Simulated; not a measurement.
# PdAu₂, relaxation

input.yaml:

```yaml
crystal:
  lattice:
    - [0.0, 0.0, 5.163668]
    - [3.177541, -3.177541, 2.581834]
    - [3.177541, 3.177541, -2.581834]
  atoms:
    - { symbol: Au, position: [0.6635, 0.5, 0.827] }
    - { symbol: Au, position: [0.1635, 0.173, 0.5] }
    - { symbol: Au, position: [0.3365, 0.5, 0.173] }
    - { symbol: Au, position: [0.8365, 0.827, 0.5] }
    - { symbol: Pd, position: [0.25, 0.0, 0.0] }
    - { symbol: Pd, position: [0.75, 0.0, 0.0] }
  symmetry: { tolerance: 0.0003 }
kpoints:
  mp_grid: { grid: [6, 6, 6], shift: [0, 0, 0] }
magnetization:
  spin_polarized: false
scf:
  occupations: { method: cold, width: 0.0807 }
  lower_state_search: "off"
hamiltonian:
  pseudopotentials: { kind: paw }
  xc: pbe
basis:
  ecutwfc: 420
  fft_grid_basis: typed
relax:
  max_steps: 40
output:
  forces: true
  stress: true
  eigenvalues: true
  bader: true
  populations: true
  elf: true
  write_potential: true
  volumetric_format: npy
  dos:
    e_range: [-12, 8]
    de: 0.05
    projected: { site_lists: { Au: [Au], Pd: [Pd] } }
  write_density: true
checkpoint:
  read: saved_state
```

The command:

```bash
dft run input.yaml --threads 2 --pin off --max-ram 3584MiB --backend cpu --events-out ev --progress --plain --runs-dir out
```

Origin of the cell: a known structure type with other elements, at an estimated volume, so it need not be a known compound.

The saved state is a converged single point of the same cell.

Steps:

| step | ΔF (meV/atom) | max force component (eV/Å) | SCF iterations | step was |
| --- | --- | --- | --- | --- |
| 1 | 0.0 | 0.379 | 5 | accepted |
| 2 | -1.5 | 0.621 | 6 | accepted |
| 3 | -19.9 | 0.008 | 5 | accepted |
| 4 | -19.9 | 0.007 | 3 | accepted |

The starting structure.

Space group I4/mcm (No. 140); the run's cell has a = 5.164 Å, b = 5.183 Å, c = 5.183 Å, α = 104.37°, β = 119.88°, γ = 60.12°. Shortest distances: Pd–Pd 2.58 Å, Au–Pd 2.71 Å, Au–Au 2.94 Å.

The relaxed structure.

Space group I4/mcm (No. 140); the run's cell has a = 5.164 Å, b = 5.183 Å, c = 5.183 Å, α = 104.37°, β = 119.88°, γ = 60.12°. Shortest distances: Pd–Pd 2.58 Å, Au–Pd 2.73 Å, Au–Au 2.75 Å.

```yaml
crystal:
  lattice:
    - [0.00000, 0.00000, 5.16367]
    - [3.17754, -3.17754, 2.58183]
    - [3.17754, 3.17754, -2.58183]
  atoms:
    - { symbol: Au, position: [0.65277, 0.50000, 0.80554] }
    - { symbol: Au, position: [0.15277, 0.19446, 0.50000] }
    - { symbol: Au, position: [0.34723, 0.50000, 0.19446] }
    - { symbol: Au, position: [0.84723, 0.80554, 0.50000] }
    - { symbol: Pd, position: [0.25000, 0.00000, 0.00000] }
    - { symbol: Pd, position: [0.75000, 0.00000, 0.00000] }
```

```yaml
Free_energy_lowered_by: 19.9 meV/atom
Final_pressure: 5.96 GPa
Relaxation_steps_listed: 4
Gap_on_the_mesh: none (metal)
```

Caveats: no spin-orbit coupling, though heavy elements are present; the SCF threshold is looser than advised for a stress; the relaxation held the start's symmetry, so the end may be a saddle point.

It ran for 34 s on 2 threads of Arm Neoverse V2 (shared host), peak memory 0.51 GiB, from a saved density.
